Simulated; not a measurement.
Data:

SiO2:
```yaml
crystal:
  lattice:
    - [4.18037, 0.00000, 0.00000]
    - [0.00000, 4.18037, 0.00000]
    - [0.00000, 0.00000, 2.66148]
  atoms:
    - { symbol: Si, position: [0.50000, 0.50000, 0.50000] }
    - { symbol: Si, position: [0.00000, 0.00000, 0.00000] }
    - { symbol: O, position: [0.69372, 0.69372, 0.00000] }
    - { symbol: O, position: [0.30628, 0.30628, 0.00000] }
    - { symbol: O, position: [0.80628, 0.19372, 0.50000] }
    - { symbol: O, position: [0.19372, 0.80628, 0.50000] }
```

This is the HSE06-relaxed structure.

All from HSE06 in a plane-wave PAW code, unless another level is named. Give the band gap.

7.77 eV (direct).

Give the valence-band maximum.

at Γ.

Space group P4_2/mnm (rutile). This is a known high-pressure phase of the composition, computed here at zero pressure and temperature. Symmetry was held in the HSE06 relaxation; its stability against distortions is not shown here. The hybrid was solved on a coarse mesh, the path and, where they were found, the r²SCAN edge points; its band edges are the extreme levels among these.

Potentials: the earlier of the program's two PAW sets. The files were generated under PBE; for other functionals the program regenerates the frozen cores, and for LDA and PBEsol the local potential too.
